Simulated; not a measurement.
MgO (rock salt), relaxed and computed with several functionals (plane waves, PAW).

```tsv
functional	a (Å)	gap (eV)	ΔH_f (eV/atom)	B₀ by P(V) fit (GPa)	K_Hill (GPa)	G_Hill (GPa)	ε∞	electron conductivity mass (mₑ)	Θ_D (K)
LDA	4.159	5.03	-2.91	172	172	136	3.18	0.36	956
PBEsol	4.214	4.62	-2.74	157	158	126	3.25	0.34	923
r²SCAN	4.204	5.69	-2.95	167	167	135	3.00	0.36	956
PBE	___	___	___	___	___	___	___	___	___
```

Task: What belongs in the gaps?

Result: 
- PBE, a (Å): 4.254
- PBE, gap (eV): 4.46
- PBE, ΔH_f (eV/atom): -2.67
- PBE, B₀ by P(V) fit (GPa): 149
- PBE, K_Hill (GPa): 149
- PBE, G_Hill (GPa): 117
- PBE, ε∞: 3.24
- PBE, electron conductivity mass (mₑ): 0.34
- PBE, Θ_D (K): 896

All cells were relaxed under the symmetry of their starts (and spin orders); stability against distortions was not tested throughout.

Potentials: the later of the program's two PAW sets.

The program is a plane-wave DFT code.

Formation energies count from the lowest solids of the elements computed at the same level, not from gases.
